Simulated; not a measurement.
Ti₂Ga:
```xyz
6
Lattice="4.5303 0.0000 0.0000 -2.2652 3.9234 0.0000 0.0000 0.0000 5.4696" Properties=species:S:1:pos:R:3 pbc="T T T"
Ti     0.0000     2.6156     4.1022
Ti     2.2652     1.3078     1.3674
Ti     0.0000     0.0000     0.0000
Ti     0.0000     0.0000     2.7348
Ga     0.0000     2.6156     1.3674
Ga     2.2652     1.3078     4.1022
```

Relaxed with PBE. Special points in fractions of this cell's reciprocal vectors: Γ (0.000, 0.000, 0.000); M (0.500, 0.000, 0.000); K (0.333, 0.333, 0.000); A (0.000, 0.000, 0.500); L (0.500, 0.000, 0.500); H (0.333, 0.333, 0.500).

List the band energies nearest the Fermi level at these points for PBE (plane waves, PAW).

In eV from the Fermi level; about four levels below and three above (degenerate sets whole), none deeper than 8.9 eV; points with the same levels are listed once.

| k | below | above |
|---|---|---|
| Γ | -0.85 -0.85 -0.56 -0.56 | 1.43 1.43 1.74 |
| M | -1.13 -1.11 -0.30 -0.10 | 0.09 0.68 0.87 |
| K | -1.34 -1.34 -1.16 -0.39 | 0.02 0.02 0.21 |
| A | -0.37 -0.37 -0.37 -0.37 | 1.25 1.25 2.26 2.26 2.26 2.26 |
| L | -0.21 -0.21 -0.10 -0.10 | 0.71 0.71 1.24 1.24 |
| H | -2.68 -2.68 -1.15 -1.15 | 0.00 0.00 0.02 0.02 |

Space group P6_3/mmc. The workflow started from an entry of the Crystallography Open Database (COD). Whether it is the stable phase at ambient conditions was not checked. The PBE relaxation kept the symmetry of its start; whether a distortion lowers the energy is not shown. No spin polarisation was allowed. Scalar-relativistic: spin–orbit coupling is off unless named, which matters more the heavier the elements.

Potentials: the later of the program's two PAW sets.
